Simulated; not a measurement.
## Energy ranking of TiAlNi structures

Level of theory: DFT PBE, scalar-relativistic, plane waves, PAW. Settings: cutoff 420 eV, Γ-centred meshes spaced at most about 0.3 Å⁻¹, and about 0.25 Å⁻¹ or finer for metals (2π included), Gaussian smearing. Spin is collinear in cells that carry moments; the others ran without spin or lost their moments.

Energies over the elements count from the elements' standard structures at the same level, with no fitted energy shifts.

Temperature and zero-point effects are left out. Only the structures computed here compete, so a lower one can exist. A magnetic state wasn't ruled out in cells without spin, among them Cm. The magnetic state reached may not be the lowest.

Invented guesses were relaxed alike, and ends that match in structure, energy and magnetic state were merged. ΔE counts from the first row. Coordination counts all near atoms (those within 1.25 times the shortest distance at each site; a plus sign parts nearer from farther groups; a slash parts the counts of unlike sites). The ends were matched against large subsets of the Crystallography Open Database and the Materials Project, so a missing match doesn't prove that a structure is unreported.

| # | reached from | type and space group | atoms | Å³/atom | coordination | ΔE (meV/atom) | gap on mesh (eV) | moments | in databases |
| --- | --- | --- | --- | --- | --- | --- | --- | --- | --- |
| 1 | a relaxed cell, shaken at random and relaxed again | Cm (No. 8) | 12 | 14.4 | Ti 9/10/12/14, Al 4+4/8/10, Ni 8/9/10 | 0 | 0.00 | none | no match |
| 2 | random cell | P4/mmm (No. 123) | 3 | 17.2 | Ti 2+4, Al 4+2, Ni 4 | 857 | 0.00 | parallel, 0.8 μB | no match |
| 3 | random cell | Cmme (No. 67) | 6 | 17.9 | Ti 4+2, Al 4+2, Ni 4 | 909 | 0.00 | none | no match |
| 4 | random cell | P4/mmm (No. 123) | 3 | 19.5 | Ti 4+2, Al 2, Ni 4 | 1045 | 0.00 | none | no match |

The lowest: Space group Cm (No. 8), monoclinic, a = 15.254 Å, b = 3.999 Å, c = 5.770 Å, β = 101.2°. Ti on its first site has 2 Ni at 2.63 Å, 3 Ni at 2.87–2.98 Å, 6 Al at 2.88–3.15 Å, 3 Ti at 2.92–3.00 Å, 1 Ti at 3.37 Å and 1 Ni at 3.44 Å; around Ti on its second site lie 1 Ni at 2.52 Å, 4 Al at 2.75–2.85 Å, 5 Ti at 2.76–3.00 Å and 2 Ni at 2.76 Å; around Ti on its third site lie 2 Ni at 2.38–2.46 Å, 2 Ni at 2.64 Å, 4 Ti at 2.76–2.92 Å, 3 Al at 2.87–3.01 Å, 1 Al at 3.32 Å and 1 Ti at 3.38 Å; around Al on its first site lie 4 Ni at 2.43–2.50 Å, 3 Al at 2.71–2.78 Å and 3 Ti at 2.72–2.79 Å; around Ni on its first site lie 2 Al at 2.28–2.31 Å, 1 Ti at 2.38 Å, 2 Al at 2.48 Å, 2 Ti at 2.63 Å and 3 Ni at 2.67–2.83 Å; 7 more sites not described. Its energy over the elements is −0.43 eV/atom. Whether it is stable depends on the other phases of the system, which aren't compared here. An observed structure of this formula, if there is one, may be missing.

```
Ti Al Ni
1.0
     7.62700   -1.99947    0.00000
     7.62700    1.99947    0.00000
    -1.12208    0.00000    5.65958
Ti Al Ni
4 4 4
Direct
  0.04686 0.04686 0.32518
  0.86239 0.86239 0.43284
  0.48039 0.48039 0.61768
  0.25943 0.25943 0.62925
  0.78227 0.78227 0.95549
  0.11116 0.11116 0.87741
  0.40518 0.40518 0.12062
  0.67963 0.67963 0.29043
  0.54412 0.54412 0.02870
  0.25700 0.25700 0.19296
  0.93351 0.93351 0.86524
  0.64405 0.64405 0.66420
```

The second: Space group P4/mmm (No. 123), tetragonal, a = 3.181 Å, c = 5.104 Å. Al has 4 Ni at 2.25 Å and 2 Ti at 2.55 Å; Ti has 2 Al at 2.55 Å and 4 Ti at 3.18 Å; Ni is surrounded by 4 Al at 2.25 Å. Counting all near atoms, the first has Ti 9/10/12/14, Al 4+4/8/10, Ni 8/9/10 and the second has Ti 2+4, Al 4+2, Ni 4. Shaken at random and relaxed again, row 3 falls into row 1, 0.91 eV/atom lower, so it is a saddle point or a shallow minimum. Cells without such a test can be saddle points.

```
CELL_PARAMETERS angstrom
3.18058 0.00000 0.00000
0.00000 3.18058 0.00000
0.00000 0.00000 5.10383
ATOMIC_POSITIONS crystal
Al 0.00000 0.00000 0.00000
Ti 0.00000 0.00000 0.50000
Ni 0.50000 0.50000 0.00000
```

Some types were kept out of the candidates beforehand, so the set may lack a known form.
